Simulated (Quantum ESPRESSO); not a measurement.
Field gradients of LiCaAlF6 from the PAW reconstruction of the field gradient on a scalar-relativistic PBE ground state (a modified build of Quantum ESPRESSO, JTH datasets). The input of pw.x:

```
&CONTROL
  calculation = 'scf'
  prefix = 'x'
  pseudo_dir = './pseudo'
  outdir = './out'
  tprnfor = .true.
/
&SYSTEM
  ibrav = 0
  nat = 18
  ntyp = 4
  ecutwfc = 45
  ecutrho = 180
  occupations = 'fixed'
  nbnd = 62
/
&ELECTRONS
  conv_thr = 1e-11
/
ATOMIC_SPECIES
Li 6.940 Li.GGA_PBE-JTH.UPF
Ca 40.078 Ca.GGA_PBE-JTH.UPF
Al 26.982 Al.GGA_PBE-JTH.UPF
F 18.998 F.GGA_PBE-JTH.UPF
CELL_PARAMETERS angstrom
    5.083179994800     0.000000000000     0.000000000000
   -2.541589997400     4.402163007506     0.000000000000
    0.000000000000     0.000000000000     9.749560000000
ATOMIC_POSITIONS crystal
Li     0.333333000000     0.666667000000     0.250000000000
Li     0.666666333333     0.333333666667     0.750000000000
Ca    -0.000000333333     0.000000333333     0.000000000000
Ca    -0.000000333333     0.000000333333     0.500000000000
Al     0.666666333333     0.333333666667     0.250000000000
Al     0.333333000000     0.666667000000     0.750000000000
F      0.375823000000     0.031317000000     0.143130000000
F      0.624176333333     0.968683666667     0.856870000000
F      0.968683000000     0.344507000000     0.143130000000
F      0.031316333333     0.655493666667     0.856870000000
F      0.655493000000     0.624177000000     0.143130000000
F      0.344506333333     0.375823666667     0.856870000000
F      0.968683000000     0.624177000000     0.356870000000
F      0.031316333333     0.375823666667     0.643130000000
F      0.655493000000     0.031317000000     0.356870000000
F      0.344506333333     0.968683666667     0.643130000000
F      0.375823000000     0.344507000000     0.356870000000
F      0.624176333333     0.655493666667     0.643130000000
K_POINTS automatic
5 5 3 0 0 0
```
The cell comes from the Materials Project (a computed structure). It is LiCaAlF6 in P-31c; whether this form has been observed was not checked. Stability against distortions was not tested.

Vzz is the sum of three terms, each taken along its main axis: the smooth valence density, the ions (nucleus and frozen core) with the augmentation charges of all other spheres, and the all-electron minus smooth density in the atom's own sphere. The split hangs on the datasets.  Cores are frozen. Against all-electron runs on small test molecules, this scheme's |Vzz| missed by −6 to +4 % (−29 % in KF) on F. Ca had no test against all-electron runs.

```tsv
site	smooth valence density	ions and other spheres	own sphere	Vzz (a.u.)
Ca (atoms 3, 4)	-0.059	0.058	?	?
F (atoms 7, 8, 9, 10, 11, 12, …)	-0.097	0.217	?	?
```

Question: Fill in the missing entries.

Answer: 
- Ca (atoms 3, 4), own sphere: -0.101
- Ca (atoms 3, 4), Vzz (a.u.): -0.102
- F (atoms 7, 8, 9, 10, 11, 12, …), own sphere: 0.558
- F (atoms 7, 8, 9, 10, 11, 12, …), Vzz (a.u.): 0.679
